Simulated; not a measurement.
Pressure against volume in In3BiO3

The structure comes from a proposed guess, relaxed at this level; another structure or a mixture of phases may lie lower.

All numbers below come from DFT PBE, scalar-relativistic, plane waves, PAW. Cutoff 420 eV, Γ-centred 6×6×6 mesh (7-atom cell), Gaussian smearing of 0.02 eV, no spin polarisation.

```yaml
crystal:
  lattice:
    - [4.00522, 2.31242, 2.60192]
    - [-4.00522, 2.31242, 2.60192]
    - [0.00000, -4.62483, 2.60192]
  atoms:
    - { symbol: In, position: [0.85102, 0.36310, 0.36310] }
    - { symbol: In, position: [0.36310, 0.36310, 0.85102] }
    - { symbol: In, position: [0.36310, 0.85102, 0.36310] }
    - { symbol: Bi, position: [0.97067, 0.97067, 0.97067] }
    - { symbol: O, position: [0.60288, 0.18637, 0.60288] }
    - { symbol: O, position: [0.60288, 0.60288, 0.18637] }
    - { symbol: O, position: [0.18637, 0.60288, 0.60288] }
```

The cell was set to several volumes, with shape and atoms relaxed at each where symmetry leaves them free. Pressure is positive in compression, and energies count from the lowest row.

```tsv
row	V (Å³/atom)	P (GPa)	ΔE (meV/atom)	gap on mesh (eV)
1	18.177	8.69	61.2	0.15
2	18.797	?	?	?
3	19.416	3.77	13.8	0.24
4	20.036	1.75	3.3	0.30
5	20.656	-0.01	0.0	0.36
6	21.275	-1.52	3.0	0.41
7	21.895	-2.80	11.3	0.45
8	22.721	-4.23	29.6	0.45
```

**Question.** Find B = −V·ΔP/ΔV from rows 4 and 6 and from rows 1 and 3, and from the two its slope B′ and its value B0 at zero pressure.

**Answer.** Rows 4 and 6 give −(20.036 + 21.275)/2 × (-1.52 − (1.75))/(21.275 − 20.036) = 54.5 GPa at a mean pressure of 0.11 GPa. Rows 1 and 3 give −(18.177 + 19.416)/2 × (3.77 − (8.69))/(19.416 − 18.177) = 74.6 GPa at a mean pressure of 6.23 GPa. So B′ = (74.6 − 54.5)/(6.23 − (0.11)) = 3.28 and B0 = 54.5 − 3.28 × (0.11) = 54.1 GPa. A third-order Birch–Murnaghan fit to all the energies gives B0 = 53.6 GPa and B′ = 3.8.

**Question.** Estimate the pressure and energy of row 2.

**Answer.** From row 5, V0 = 20.656 × (1 + (-0.01)/54.1) = 20.652 Å³/atom. Murnaghan's form P = (B0/B′)·[(V0/V)^B′ − 1] gives (54.1/3.28) × [(20.652/18.797)^3.28 − 1] = 5.97 GPa; the computed pressure is 6.07 GPa, so the estimate is off by -0.10 GPa. The work of compression from row 3, with the mean of the two pressures, gives ΔE = 13.8 + (5.97 + 3.77)/2 × (19.416 − 18.797)/160.2 × 1000 = 32.6 meV/atom (1 eV/Å³ = 160.2 GPa); the computed value is 32.7 meV/atom.

**Question.** Fit the gap against pressure through the other rows and estimate it at the computed pressure of row 2.

**Answer.** Over the 7 rows the mean pressure is 0.8071 GPa and the mean gap is 0.337 eV. The sums of products of deviations are S_xx = 116.3 and S_xy = -2.962, so the slope is -2.962/116.3 = -0.02547 (r = -0.99, rms misfit 0.02 eV). At 6.07 GPa the line gives 0.337 + (-0.02547) × (6.07 − 0.8071) = 0.20 eV. The computed value is 0.19 eV, so the line is off by +0.01 eV, less than the largest miss among the fitted rows (0.02 eV).

Spin–orbit coupling, which can matter for Bi, is left out. Kohn–Sham gaps at this level usually fall short of measured ones. The missing spin–orbit coupling can work the other way here. Small gaps are read on the mesh alone, and bands can cross between its points. All volumes keep the k mesh of the relaxed cell. A later test with randomly moved atoms came back to the same energy, though modes that don't fit the test's cell weren't probed.

Time and hardware: 9 of the runs behind this (inputs of 7 atoms; 1 unconverged or failed) lasted 33 to 47 s of wall time each (median 41 s), on one thread of Intel Xeon 6975P-C (Granite Rapids). For example: PBE cell relaxation, 37 s; PBE fixed-volume relaxation (7 runs), 40 to 47 s each. Launch command: `dft run input.yaml --threads 1 --pin off --max-ram 2560MiB --backend cpu --events-out ev --progress --plain --runs-dir out`. Each time covers all that its run computed. The hosts were shared with other jobs. The program was a development build.
